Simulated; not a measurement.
Debugging a calculation of In3Sb

The input below was meant for crystalline In3Sb, with PBEsol, plane waves and PAW.

```yaml
crystal:
  lattice:
    - [4.836962, 0.0, 0.0]
    - [0.0, 4.836962, 0.0]
    - [0.0, 0.0, 4.836962]
  atoms:
    - { symbol: In, position: [0.4694231943, 0.5165269644, 0.0089933917] }
    - { symbol: In, position: [0.507011649, -0.0226576463, 0.4560337933] }
    - { symbol: In, position: [-0.0284791342, 0.5152556795, 0.509979342] }
    - { symbol: Sb, position: [0.0243589642, -0.0034876697, 0.0041624524] }
basis:
  ecutwfc: 420
kpoints:
  mp_grid: { grid: [4, 4, 4] }
hamiltonian:
  xc: pbesol
scf:
  occupations: { method: gaussian, width: 0.1 }
output:
  forces: true
  stress: true
  eigenvalues: true
relax:
  adjacent_minimum: "off"
  f_tol: 0.005
  max_steps: 3
  cell: { stress_tol: 0.05 }
```

Command:

```bash
dft run input.yaml --threads 1 --pin off --max-ram 2560MiB --backend cpu --events-out ev --progress --plain --runs-dir out
```

The program printed (HF is the Harris–Foulkes energy, dr2 the density residual in eV):

```text
SCF iter   1: HF=-22984.046981 eV  Δρ=2.79e-3  dr2=9.48e-3
SCF iter   2: HF=-22984.038832 eV  Δρ=1.66e-3  dr2=3.77e-3
SCF iter   3: HF=-22984.037720 eV  Δρ=6.82e-4  dr2=3.48e-4
SCF iter   4: HF=-22984.037593 eV  Δρ=2.70e-4  dr2=1.08e-4
   ...
SCF 1 converged in 7 iterations: F = -22984.037554 eV  dr2 = 3.76e-8
relax step   1: F+E_penalty+E_count = -22984.03755447 eV  Δ(F+E_penalty+E_count) = +0.000e0 eV  max|allowed force component| = 2.978e-1 eV/Å  Δτ_max = 0.0000 Å  P = -2.213 GPa  Ω = 113.167 Å³  (7 SCF iters, dr2 threshold 1.00e-7 eV, accepted)
Crystal: 4 atoms, lattice volume = 106.076 Å³
Basis set: ecut = 420 eV, 2087 PW (Γ), exchange–correlation on 72×72×72 points (8 copies of the dense FFT grid, shifted against one another)
Initial density: handed on by an earlier stage of this run
SCF 2 converged in 6 iterations: F = -22984.168625 eV  dr2 = 2.19e-7
relax step   2: F+E_penalty+E_count = -22984.16862476 eV  Δ(F+E_penalty+E_count) = -1.311e-1 eV  max|allowed force component| = 1.848e-1 eV/Å  Δτ_max = 0.0877 Å  P = -0.893 GPa  Ω = 106.076 Å³  energy of the carried Pulay correction = +1.591e-3 eV  (6 SCF iters, dr2 threshold 4.00e-7 eV, accepted)
Crystal: 4 atoms, lattice volume = 99.049 Å³
Basis set: ecut = 420 eV, 1919 PW (Γ), exchange–correlation on 72×72×72 points (8 copies of the dense FFT grid, shifted against one another)
SCF iter   8: HF=-22984.163406 eV  Δρ=7.11e-7  dr2=1.19e-9
SCF iter   9: HF=-22984.163406 eV  Δρ=1.78e-7  dr2=4.68e-11
SCF iter  10: F=-22984.163406 eV  HF=-22984.163406 eV  Δρ=6.81e-8  dr2=5.64e-12
SCF 3 converged in 10 iterations: F = -22984.163406 eV  dr2 = 5.64e-12
relax step   3: F+E_penalty+E_count = -22984.16340646 eV  Δ(F+E_penalty+E_count) = +5.218e-3 eV  max|allowed force component| = 2.054e-1 eV/Å  Δτ_max = 0.1592 Å  P = +2.372 GPa  Ω = 99.049 Å³  energy of the carried Pulay correction = +3.353e-3 eV  (10 SCF iters, rejected (line search))
Step failed. What follows is not a result of the run: it is the report of the last solve that finished, which converged after 10 SCF iterations.
Free energy (F): -22984.163406 eV
E sigma→0 (E₀):  -22984.160069 eV
Entropy (-TS):   -0.006675 eV (-1.669 meV/atom)
Fermi energy:    11.553292 eV
--- Forces (eV/Å), atoms counted from 1 ---
  atom   1  In    -0.11191489     0.14746035     0.15949467
  atom   2  In    -0.12991941    -0.20544893    -0.09757500
  atom   3  In     0.13354418     0.18616963    -0.16229752
  atom   4  Sb     0.10828973    -0.12818096     0.10037750
--- Stress (GPa, compression-positive) ---
        2.530091       0.332152      -0.605917
        0.332152       1.660656       0.010923
       -0.605917       0.010923       2.797410
  P = ⅓ Tr σ = 2.3294 GPa (23.294 kbar)
```

Question: What is wrong, and how is it cured?

Answer: The fault is a relaxation cut at too few steps. Forces or stress still stood over their tolerances at the last step allowed. The cure is more steps.

Mended input, as a difference:

```diff
 relax:
-  max_steps: 3
+  max_steps: 100
```

Result of the mended run: no gap, a largest force of 0.002 eV/Å.

The mended run took 4.9 min on 1 thread of Intel(R) Xeon(R) Processor @ 2.50GHz (Skylake/Cascade Lake) (shared host), peak memory 0.44 GiB.